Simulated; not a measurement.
LaI$_{2}$: atoms shaken at random, then relaxed in the fixed cell

Computed with DFT, PBE, all-electron LAPW, scalar-relativistic.

Command: `dft run input.yaml --threads 1 --pin off --max-ram 3072MiB --backend cpu --events-out ev --progress --plain --runs-dir out` The run took 7 min on 1 thread of Intel(R) Xeon(R) 6975P-C (Granite Rapids), with other jobs on the host.

```yaml
crystal:
  lattice:
    - [-1.961, 1.961, 6.985]
    - [1.961, -1.961, 6.985]
    - [1.961, 1.961, -6.985]
  atoms:
    - { symbol: La, position: [0.10687063, 0.0393274, 0.15229842] }
    - { symbol: I, position: [0.42568291, 0.33973884, 0.06807817] }
    - { symbol: I, position: [0.6638682, 0.62189736, -0.00339607] }
kpoints:
  mp_grid: { grid: [8, 8, 8] }
scf:
  occupations: { method: fermi_dirac, width: 0.02 }
hamiltonian:
  xc: pbe
  pseudopotentials: { kind: all_electron, lapw: { basis_error: 0.001 } }
output:
  forces: true
  stress: true
relax:
  f_tol: 0.01
  max_steps: 80
```

No spin–orbit coupling, which matters for the heavy atoms here.

The geometry is COD entry 1529708, unchecked; take it as a test cell. The listed cell was then made from it by scaling, straining or moving an atom.

Each frame lists Cartesian positions (Å) and forces (eV/Å). Free energies count from the first step, -618395.8785 eV.

The walk took 5 evaluations in all; steps that aren't listed are left out.

Step 1: E = 0.0 meV

```
La    0.1662    0.4311   -0.0426    -0.617  -0.611  -0.327
I    -0.0350    0.3020    4.8709     0.200   0.061   0.889
I    -0.0890    0.0756    9.0048     0.417   0.550  -0.563
```

Step 2:

```
La    0.0591    0.3243   -0.0849
I     0.0028    0.3065    5.0622
I    -0.0197    0.1780    8.8559
```

Step 3: E = -333.8 meV

```
La   -0.0048    0.2553   -0.0299     0.105   0.083  -0.124
I     0.0301    0.2714    5.0669    -0.064  -0.026  -0.054
I     0.0169    0.2821    8.7961    -0.041  -0.057   0.177
```

Q: Give the energy and forces of step 2.

A: E = -304.2 meV
```
La    0.0591    0.3243   -0.0849    -0.239  -0.250   0.239
I     0.0028    0.3065    5.0622     0.112   0.004  -0.076
I    -0.0197    0.1780    8.8559     0.127   0.246  -0.163
```

Q: How does the relaxation end?

A: It converges, with a = 7.515 Å, b = 7.515 Å, c = 7.515 Å, α = 149.75°, β = 149.75°, γ = 43.31° for the cell as listed; within 0.05 Å it has space group I4/mmm; smaller departures are within what the tolerances leave open. The last solve (at the final positions) gives E = -339.9 meV:
```
La    0.0138    0.2694   -0.0455     0.001   0.001  -0.001
I     0.0144    0.2696    5.0559    -0.001   0.000   0.002
I     0.0140    0.2698    8.8226     0.000  -0.001  -0.001
```
